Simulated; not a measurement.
With r²SCAN (plane waves, PAW), Ge in the hexagonal phase (P6_3/mmc; Ge on 4e, Ge on 4f) relaxes to a = 4.002 Å, c = 13.141 Å. Ge on 4e has 4 nearest neighbours from 2.45 Å (tetrahedral); Ge on 4f has 4 nearest neighbours from 2.45 Å (tetrahedral).

The Kohn–Sham gap is 0.27 eV (smallest direct gap 0.27 eV). The valence maximum lies at Γ and the conduction minimum on the Γ–A line, 9 % of the way from Γ (2 equivalent valleys). HSE06 on the same cell gives 0.61 eV. Gap from r²SCAN with spin–orbit coupling: 0.18 eV. Electrons at the band edge weigh 0.072, 0.072, 0.59 mₑ (principal values).

An equation-of-state fit gives a bulk modulus of 70.9 GPa. The relaxed-ion elastic constants in GPa are C11 = 153, C12 = 38.3, C13 = 23.6, C33 = 170, C44 = 47.2. The elastic constants imply a Debye temperature near 376 K. The highest mode at Γ lies at 297 cm^-1.

The workflow started from a Materials Project entry (that database holds measured and hypothetical structures alike); the Crystallography Open Database copy checked does not list it. It is not the phase usual at ambient conditions (space group No. 227). The r²SCAN relaxation kept the symmetry of its start; of distortions, only those at the zone centre were tested. Spin–orbit coupling is left out wherever it is not named.

Potentials: the earlier of the program's two PAW sets. The files were generated under PBE; for other functionals the program regenerates the frozen cores, and for LDA and PBEsol the local potential too.
